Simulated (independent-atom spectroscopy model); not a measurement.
Simulated: angle-resolved photoelectron peak ratio of a uniform film on a substrate, with effective attenuation lengths from TPP-2M inelastic mean free paths (nominal band gaps) corrected for elastic scattering by the single-scattering albedo, Dirac-Hartree-Slater cross sections, magic-angle geometry in the dipole approximation. Angles are from the surface normal. Film NiO (6.57 g/cm³) on Si (2.33 g/cm³), photon energy 1486.7 eV, peaks Ni 2p3/2 (film) and Si 2s (substrate).

Attenuation lengths: 1.02 nm for the film peak in the film, 1.93 nm for the substrate peak in the film and 2.75 nm in the substrate.

Question: The model is R = R∞·[1 − exp(−d/(L_f cos θ))]/exp(−d/(L_s cos θ)), with L_f and L_s the lengths of the film and substrate peaks in the film, and R∞ = 5.828 the ratio of the two bulk signals. How thick is the film?

```tsv
emission angle (°)	film/substrate ratio
0	45.3
10	46.9
20	52.0
30	63.1
40	86.6
45	109
50	146
55	216
```

Answer: d = 4.0 nm. At normal emission 1 − exp(−d/L_f) = 0.980 and exp(−d/L_s) = 0.126, which gives R ≈ 45.3.
